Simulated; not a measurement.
A: Zr₃N₄ (space group R-3m), a = 3.4165 Å, b = 3.4165 Å, c = 25.0059 Å, α = 90.00°, β = 90.00°, γ = 120.00°
B: Sc(AlC)3 (space group P6_3/mmc), a = b = 3.3429 Å, c = 16.6356 Å, α = β = 90.00°, γ = 120.00°
C: Co₂P (space group Pnma), a = 5.415 Å, b = 3.470 Å, c = 6.527 Å, α = 90.00°, β = 90.00°, γ = 90.00°
D: WO₂ (rutile), a = b = 4.9549 Å, c = 2.6710 Å, α = β = γ = 90.00°
E: Y5Ge3 (space group P6_3/mcm), a = b = 8.4210 Å, c = 6.3356 Å, α = β = 90.00°, γ = 120.00°

Scan: energy against volume (even scaling of the relaxed cell, symmetry kept). All come from one method, each on a k mesh of its own. All were relaxed with their symmetry unable to fall. Co2P is run without spin polarisation. Sc(AlC)3 is run without spin polarisation. Spin-orbit coupling is left out. The relaxation of Sc(AlC)3 began in P6_3mc and ended in this group. The relaxation of WO2 began in P2_1/c and ended in this group. This is one of several known forms of WO2; the measured ambient cells at hand have space group No. 14. This structure of Y5Ge3 comes from the Materials Project and wasn't matched to a measured cell, so whether it has been observed is unchecked. This structure of Zr3N4 comes from the Materials Project and wasn't matched to a measured cell, so whether it has been observed is unchecked; the measured ambient cells at hand have space group No. 220. WO2 is run without spin polarisation and with no Hubbard U. Y5Ge3 is run without spin polarisation. Zr3N4 is run without spin polarisation.

Question: Put the candidates in order of bulk modulus at fixed cell shape (fitted), lowest first, for PBEsol (plane waves to 420 eV, PAW, scalar-relativistic).

Answer: E (76.9 GPa), B (175 GPa), A (221 GPa), C (261 GPa), D (313 GPa)

(A scan under strain: stresses follow from slopes of the energy per volume, elastic moduli from its curvatures.)
